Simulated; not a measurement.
A starting guess for I:

```yaml
crystal:
  lattice:
    - [3.63503, -2.39502, 0.00000]
    - [3.63503, 2.39502, 0.00000]
    - [0.00000, 0.00000, 9.79344]
  atoms:
    - { symbol: I, position: [0.85070, 0.14930, 0.88440] }
    - { symbol: I, position: [0.35070, 0.64930, 0.61560] }
    - { symbol: I, position: [0.14930, 0.85070, 0.11560] }
    - { symbol: I, position: [0.64930, 0.35070, 0.38440] }
```

Q: What pressure and largest force component does plane-wave PAW LDA find here?

A: -0.9 GPa and 0.66 eV/Å.

Q: Cell and atoms are relaxed under the start's symmetry. What changes?

A: The volume shrinks by 13.6 % and the energy changes by -75 meV/atom; space group Cmce. Structure at the end of this first relaxation, on a coarse k-mesh:
```yaml
crystal:
  lattice:
    - [3.56816, -2.16713, 0.00000]
    - [3.56816, 2.16713, 0.00000]
    - [0.00000, 0.00000, 9.52961]
  atoms:
    - { symbol: I, position: [0.82231, 0.17769, 0.87699] }
    - { symbol: I, position: [0.32231, 0.67769, 0.62301] }
    - { symbol: I, position: [0.17769, 0.82231, 0.12301] }
    - { symbol: I, position: [0.67769, 0.32231, 0.37699] }
```

Symmetry was held in the LDA relaxation. A crystal of weakly bound molecules computed without a dispersion correction: the cell and the soft elastic constants depend strongly on that. Scalar-relativistic: spin–orbit coupling is off unless named, which matters more the heavier the elements.

Potentials: the later of the program's two PAW sets.
